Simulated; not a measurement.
Method: PBEsol, scalar-relativistic; no spin polarisation; PAW, 600 eV, 8×8×8 k-mesh, Gaussian smearing of 0.05 eV. The datasets are the program's generated set soft_2.

A crystal of composition XSi, relaxed at this level of theory, gives this pattern between 10° and 80°.

Cu Kα1 powder pattern (kinematic, no thermal factors).
| 2θ (°) | relative intensity |
| --- | --- |
| 24.16 | 100 |
| 27.96 | 92 |
| 39.96 | 72 |
| 47.24 | 54 |
| 49.48 | 26 |
| 57.79 | 13 |
| 63.55 | 23 |
| 65.40 | 35 |
| 72.57 | 26 |
| 77.77 | 18 |

Which lattice and cell does the pattern come from?

Cubic, space group Fm-3m (No. 225), a = 6.376 Å, b = 6.376 Å, c = 6.376 Å, α = 90.00°, β = 90.00°, γ = 90.00°. The line positions fix the lattice at most, not the space group, and lines under 1 % of the strongest aren't listed; this is the group of the computed cell.

The calculation on XSi, where X is one element, gave:

| Property | Result |
| --- | --- |
| Band gap | zero (metallic) |
| Density of states at the Fermi level | about 1 states/(eV·atom) |
| f electrons (orthogonalised atomic orbitals) | X 0.32 |
| Formation energy from the elements (0 K, uncorrected) | -0.26 eV/atom |

Sites: X on 4b, Si on 4a.

Which element is X?
A. Th
B. Pa
C. Fr
D. Ac

D. X is Ac, so the compound is AcSi.

The cell came from substitution into a structure type; whether the compound takes it is for experiment to say.

These numbers lack spin–orbit coupling. The cell is a metal with an odd number of electrons, and spin polarisation wasn't tried.

Time and hardware: 5 of the runs behind this (PBEsol single point; inputs of 2 atoms) needed 0.96 to 4.1 s of wall time each (median 1 s), on 4 threads of Arm Neoverse V2. Launch command: `dft run input.yaml --threads 4 --pin off --max-ram 4096MiB --backend cpu --events-out ev --progress --plain --runs-dir out`. The hosts were shared with other jobs. The program was a development build.
